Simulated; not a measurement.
ZnS (rock salt, space group No. 225), PBE+D3(BJ) in a plane-wave PAW code, all energies at zero smearing, with the estimated change up to a 700 eV cutoff added, with one set of potentials and settings (totals compare only within such a set). Cell of 2 atoms (1 Zn, 1 S): -4222.854 eV.

```json
[
 {"element": "Zn", "reference phase": "P6_3/mmc, 2 atoms in the cell", "E (eV/atom)": "-3319.4509"},
 {"element": "S", "reference phase": "Fddd, 32 atoms in the cell", "E (eV/atom)": "-902.2565"}
]
```

Formation energy per atom, worked out: (-4222.854 − 1×(-3319.4509) − 1×(-902.2565))/2 = -0.574 eV/atom (-55 kJ per mol of atoms), at 0 K, without zero-point energy or fitted corrections.

Space group Fm-3m (rock salt). This is a known high-pressure phase of the composition, computed here at zero pressure and temperature. The PBE+D3(BJ) relaxation kept the symmetry of its start; its stability against distortions is not shown here. The references are the lowest solids computed at this level, not always the standard phases.

Potentials: the earlier of the program's two PAW sets.
